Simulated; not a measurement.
Data sheet: ZrO2 (DFT)

ZrO$_{2}$:
```xyz
12
Lattice="5.2867 0.0000 0.0000 0.0000 5.0722 0.0000 0.0000 0.0000 5.0978" Properties=species:S:1:pos:R:3 pbc="T T T"
Zr     0.1613     3.7208     3.8172
Zr     5.1255     1.3513     1.2684
Zr     2.4821     3.7208     1.2684
Zr     2.8046     1.3513     3.8172
O      1.2117     2.3522     2.5494
O      4.0750     2.7200     0.0005
O      1.4316     2.3522     0.0005
O      3.8551     2.7200     2.5494
O      1.9344     4.7289     3.0949
O      3.3524     0.3432     0.5460
O      0.7090     4.7289     0.5460
O      4.5777     0.3432     3.0949
```

Space group Pca2_1 (No. 29); conventional cell a = 5.2867 Å, b = 5.0722 Å, c = 5.0978 Å, α = β = γ = 90.00°.

Method: DFT-r²SCAN with PAW potentials. The cell and atoms are relaxed at this level. Other levels are named where they apply.

### Cell and energy

Volume per atom: 11.39 Å³
Density: 5.99 g/cm³
Formation energy from the elements (no fitted shifts): -3699 meV/atom

### Electronic structure

- Band gap = 4.40 eV (indirect)
- Valence-band maximum = at Γ
- Conduction-band minimum = off the standard path, at k = (0.260, 0.422, 0.380) in fractions of the reciprocal vectors
- Smallest direct gap on the standard path = 4.52 eV
- Electron effective mass = 1.2, 2.3, 3.7 mₑ (principal values)
- Hole effective mass = 1.0, 2.0, 14 mₑ (principal values)
- HSE06 gap on the r²SCAN cell = 5.51 eV
- Gap with spin–orbit coupling = 4.39 eV

### Mechanics

Elastic constants (relaxed ions, GPa): C11 = 354, C22 = 387, C33 = 380, C12 = 135, C13 = 102, C23 = 126, C44 = 85.9, C55 = 83.7, C66 = 121
Mechanical stability: stable (all eigenvalues of C positive)
Hill bulk and shear moduli: 205 and 107 GPa
Young's modulus: 273 GPa
Poisson's ratio: 0.28
Debye temperature from the elastic constants: 622 K
Piezoelectric stress constants (proper, relaxed ions, C/m²): e15 = 0.30, e24 = -0.75, e31 = 1.99, e32 = 1.94, e33 = 1.49

### Dielectric response

Electronic dielectric constant ε∞ (DFPT): 4.92 (xx), 5.23 (yy), 4.97 (zz)
Static dielectric constant ε0 (ions relaxed, cell fixed): 22.0 (xx), 28.3 (yy), 27.8 (zz)
Born charges (a third of the trace): Zr +5.38, O -2.73 to -2.65 e

### Phonons

- Highest zone-centre frequency (without LO–TO term) = 724 cm⁻¹
- Zone-centre stability = no imaginary mode at Γ

### Charges

Bader charges: Zr +2.69, O -1.35 to -1.34 e

Symmetry was held in the r²SCAN relaxation. The run is not spin-polarised. Signs of piezoelectric constants follow the polarity of the cell as given. The references are the lowest solids computed at this level, not always the standard phases (solids in place of the gases). Spin–orbit coupling is left out wherever it is not named.

Potentials: the earlier of the program's two PAW sets. The files were generated under PBE; for other functionals the program regenerates the frozen cores, and for LDA and PBEsol the local potential too.
